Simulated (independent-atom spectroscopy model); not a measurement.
Model calculation of the angle-resolved photoelectron peak ratio of a uniform film on a substrate, with effective attenuation lengths from TPP-2M inelastic mean free paths (nominal band gaps) corrected for elastic scattering by the single-scattering albedo, Dirac-Hartree-Slater cross sections, magic-angle geometry in the dipole approximation. Angles are from the surface normal. Film TiSi₂ (3.96 g/cm³) on SiO₂ (2.2 g/cm³), photon energy 9251.7 eV, peaks Ti 1s (film) and O 1s (substrate).

Attenuation lengths: 6.41 nm for the film peak in the film, 12.0 nm for the substrate peak in the film and 17.5 nm in the substrate.

Question: The model is R = R∞·[1 − exp(−d/(L_f cos θ))]/exp(−d/(L_s cos θ)), with L_f and L_s the lengths of the film and substrate peaks in the film, and R∞ = 10.39 the ratio of the two bulk signals. How thick is the film?

```tsv
emission angle (°)	film/substrate ratio
0	44.0
10	45.1
20	48.9
30	56.8
40	72.2
45	85.6
50	107
55	142
```

Answer: d = 18 nm. At normal emission 1 − exp(−d/L_f) = 0.940 and exp(−d/L_s) = 0.222, which gives R ≈ 44.0.
